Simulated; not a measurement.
NiPt:
```
CELL_PARAMETERS angstrom
      1.35128     0.78016     4.23303
     -1.35128     0.78016     4.23303
      0.00000    -1.56033     4.23303
ATOMIC_POSITIONS crystal
  Ni 0.00000 0.00000 0.00000
  Pt 0.50000 0.50000 0.50000
```
The run is spin-polarised; directions of the spins, atom by atom: ↓ ↓ (about 0.98 μB on Ni and 0.27 μB on Pt).

Relaxed with r²SCAN. Special points in fractions of this cell's reciprocal vectors: Γ (0.000, 0.000, 0.000); T (0.500, 0.500, 0.500); H2 (0.811, 0.189, 0.500); H0 (0.500, -0.189, 0.189); L (0.500, 0.000, 0.000); S0 (0.345, -0.345, 0.000); S2 (0.655, 0.000, 0.345); F (0.500, 0.000, 0.500).

Task: List the band energies nearest the Fermi level at these points for r²SCAN (plane waves, PAW).

Result: In eV from the Fermi level; about four levels below and three above (degenerate sets whole), none deeper than 8.9 eV; … stands for higher levels left out; points with the same levels are listed once.

| k | below | above |
|---|---|---|
| Γ ↑ | -2.23 -2.23 -1.25 -1.25 -0.21 | 0.74 0.74 … |
| T ↑ | -1.34 -1.34 -0.14 -0.14 | … |
| H2 ↑ | -1.60 -1.43 -1.12 -0.53 | 0.57 4.39 4.91 |
| L ↑ | -2.32 -2.26 -1.98 -1.10 | 0.22 0.49 1.70 |
| S0 ↑ | -1.60 -1.53 -0.98 -0.59 | 0.51 4.46 4.69 |
| F ↑ | -2.31 -0.74 -0.58 -0.38 | 0.40 0.95 1.02 |
| Γ ↓ | -1.93 -1.93 -0.82 -0.82 -0.05 | … |
| T ↓ | -2.19 -2.19 -1.53 -1.53 | … |
| H2 ↓ | -2.04 -1.99 -1.22 -1.08 | 4.12 4.60 … |
| L ↓ | -2.77 -2.73 -2.43 -1.53 | 0.23 1.27 3.52 |
| S0 ↓ | -2.10 -1.88 -1.34 -1.12 | 4.22 4.37 … |
| F ↓ | -1.08 -0.87 -0.66 -0.57 | 0.26 2.01 … |

Space group R-3m. The workflow started from a Materials Project entry (that database holds measured and hypothetical structures alike); the Crystallography Open Database copy checked does not list it. With Ni and Pt taken as one species the cell is a slightly distorted form of the higher symmetry Fm-3m, so it may be an ordered model of a mixed-site phase. Whether it is the stable phase at ambient conditions was not checked. The r²SCAN relaxation kept the symmetry of its start; whether a distortion lowers the energy is not shown. Magnetic state: ferromagnetic, chosen from 5 collinear starts compared on coarse meshes (ties went to the first, and starts can fall back to one state), not a proven ground state. Other orbital occupations within this spin state were not tried. Point labels follow the rhombohedral cell of the run. Scalar-relativistic: spin–orbit coupling is off unless named, which matters more the heavier the elements.

Potentials: the later of the program's two PAW sets.
